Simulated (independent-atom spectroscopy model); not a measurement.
Simulated microprobe data: single-scattering Monte Carlo (8000 tracks, Dirac elastic cross sections, Joy-Luo stopping), k-ratios against notional pure-element standards, absorption on the way out, no fluorescence or Coster-Kronig feeding. H to Be give no line.

Problem. At 20 keV and take-off angle 40° a compound of density 9.055 g/cm³ gives the k-ratios Tb Lα 0.630, Ga Kα 0.0979, Co Kα 0.269. It holds only these elements. What is its simplest formula?

Solution. The composition follows by iterating the matrix correction: Tb₃GaCo₃, with mass fractions Tb 65.9 %, Ga 9.6 %, Co 24.4 %. The matrix corrections, mass fraction over k-ratio, are Tb 1.05, Ga 0.98, Co 0.91; the escaping fractions of the generated X-rays are Tb 0.94, Ga 0.92, Co 0.95.

Run: 0.57 s of CPU time on 1 thread of Intel(R) Xeon(R) Processor @ 2.60GHz (shared host), peak memory 0.87 GiB. The time includes the standards where they had not yet been cached.
